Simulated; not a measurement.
Data:

AlPd:
```
CELL_PARAMETERS angstrom
      0.00000     2.53392     2.53392
      2.53392     0.00000     2.53392
      2.53392     2.53392     0.00000
ATOMIC_POSITIONS crystal
  Pd 0.00000 0.00000 0.00000
  Al 0.50000 0.50000 0.50000
```

This is the PBEsol-relaxed structure.

### Question
All from PBEsol (plane waves, PAW), unless another level is named. Give the density of states at the Fermi level.

### Answer
0.31 states/eV per atom (mean over ±0.08 eV).

### Question
Predict the formation energy from the elements (no fitted shifts).

### Answer
-0.39 eV/atom.

### Question
And the gap with spin–orbit coupling?

### Answer
none (metallic).

Space group Fm-3m (rock salt). The start of the workflow was typed in or built on a structure type; neither database checked (COD, Materials Project) lists it. Whether it is the stable phase at ambient conditions was not checked. The PBEsol relaxation kept the symmetry of its start. At this level the phase is mechanically unstable. The run is not spin-polarised. The references are the lowest solids computed at this level, not always the standard phases. Spin–orbit coupling is left out wherever it is not named.

Potentials: the earlier of the program's two PAW sets. The files were generated under PBE; for other functionals the program regenerates the frozen cores, and for LDA and PBEsol the local potential too.
